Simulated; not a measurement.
Input:

Co:
```yaml
crystal:
  lattice:
    - [2.42823, 0.00000, 0.00000]
    - [-1.21411, 2.10290, 0.00000]
    - [0.00000, 0.00000, 3.91771]
  atoms:
    - { symbol: Co, position: [0.66667, 0.33333, 0.25000] }
    - { symbol: Co, position: [0.33333, 0.66667, 0.75000] }
```
The run is spin-polarised.

This is the LDA-relaxed structure.

Task: All from the unnamed program at the LDA level (PAW), unless another level is named. Give the magnetic order.

Result: ferromagnetic.

Space group P6_3/mmc (hcp (Mg type)). Symmetry was held in the LDA relaxation. Spin order of the final state: ferromagnetic, chosen from 5 collinear starts compared on coarse meshes (ties went to the first, and starts can fall back to one state), not a proven ground state. Textbook magnetic order: ferromagnetic.

Potentials: the earlier of the program's two PAW sets. The files were generated under PBE; for other functionals the program regenerates the frozen cores, and for LDA and PBEsol the local potential too.
